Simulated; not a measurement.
Computed with DFT PBEsol, scalar-relativistic, plane waves, PAW.

Cutoff 420 eV; k points 14×14×8 on the computed 2-atom cell (Γ-centred); Gaussian smearing, width 0.10 eV; no spin polarisation.

Structure with the computed forces (eV/Å) in the last three columns:

```xyz
2
Lattice="1.5944 -2.2418 0.0018 1.5965 2.2433 0.0108 0.0175 0.0087 4.3982" Properties=species:S:1:pos:R:3:forces:R:3 pbc="T T T" pressure_GPa=3.62
Ta    1.6265    0.0147    2.2229   -0.2740   -0.1400   -0.5460
Re   -0.0223   -0.0096   -0.0176    0.2740    0.1400    0.5460
```

Stress tensor (GPa, compression positive):

```
-0.23 -0.14 -1.00
-0.14  5.97 -0.52
-1.00 -0.52  5.11
```

Spin–orbit coupling is left out, which can shift energies with elements as heavy as these.

Cost: the PBEsol single point behind this (2 atoms in its input) took 38 s (wall time) on one thread (processor not recorded). The program was a development build.
